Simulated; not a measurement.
# Energy landscape near a BaAlSn structure

All numbers below come from DFT PBE, scalar-relativistic, plane waves, PAW.

Cutoff 420 eV; k points 12×12×8 on the computed 3-atom cell (Γ-centred); Gaussian smearing, width 0.10 eV; no spin polarisation.

Reference cell:

```
Ba Al Sn
1.0
     4.69650    0.00000    0.00000
    -2.34825    4.06729    0.00000
     0.00000    0.00000    5.17744
Ba Al Sn
1 1 1
Direct
  0.66667 0.33333 0.00000
  0.00000 0.00000 0.50000
  0.33333 0.66667 0.50000
```

Each variant moves atoms of this cell by the vectors given, if any (Å), and then applies a symmetric strain (tensor components, Cartesian axes). The reference cell isn't relaxed at this level. Energies are per atom at zero smearing, counted from the lowest variant. Pressure is positive in compression.

1. strain (xx yy zz yz xz xy, %) 3.26 3.26 1.76 0.00 0.00 0.00
2. strain (xx yy zz yz xz xy, %) 1.75 1.75 -7.25 0.00 0.00 0.00
3. strain (xx yy zz yz xz xy, %) 0.74 0.74 3.74 0.00 0.00 0.00

| result | ΔE (meV/atom) | P (GPa) |
| --- | --- | --- |
| A | 14.6 | 0.48 |
| B | 0.0 | -1.75 |
| C | 20.1 | -2.84 |

(1) Which variant gave which result?

Answers

(1) A is 2, B is 3, C is 1. The pressure falls as the cell grows: from the smallest volume to the largest the variants are 2, 3, 1.

Cost: 3 timed runs behind this (PBE single point; inputs of 3 atoms) needed 20 to 28 s of wall time each, on one thread (processor not recorded). Launch command: `dft run input.yaml --threads 1 --pin off --max-ram 1331MiB --backend cpu --events-out ev --progress --plain --runs-dir out`. The program was a development build.
